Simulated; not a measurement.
Data:

AlRh:
```cif
data_AlRh
_chemical_formula_sum 'Al1 Rh1'
_space_group_name_H-M_alt 'P 1'
_space_group_IT_number 1
_cell_length_a 2.94834
_cell_length_b 2.94834
_cell_length_c 2.94834
_cell_angle_alpha 90.000
_cell_angle_beta 90.000
_cell_angle_gamma 90.000
loop_
_space_group_symop_operation_xyz
  'x, y, z'
loop_
_atom_site_label
_atom_site_type_symbol
_atom_site_fract_x
_atom_site_fract_y
_atom_site_fract_z
_atom_site_occupancy
Al1 Al 0.00000 0.00000 0.00000 1
Rh1 Rh 0.50000 0.50000 0.50000 1
```

This is the LDA-relaxed structure.

Q: All from DFT-LDA with PAW potentials, unless another level is named. Estimate the Hill bulk and shear moduli.

A: 225 and 108 GPa.

Q: What about the elastic constants (relaxed ions, GPa)?

A: C11 = 345, C12 = 166, C44 = 123.

Space group Pm-3m (CsCl type). The workflow started from a Materials Project entry (that database holds measured and hypothetical structures alike); the Crystallography Open Database copy checked does not list it. Its standing as an ambient phase is unchecked. Symmetry was held in the LDA relaxation; its stability against distortions is not shown here. No spin polarisation was allowed. As this level gives no gap, shear constants depend on the k-mesh and smearing (Fermi–Dirac, 0.1 eV here).

Potentials: the earlier of the program's two PAW sets. The files were generated under PBE; for other functionals the program regenerates the frozen cores, and for LDA and PBEsol the local potential too.
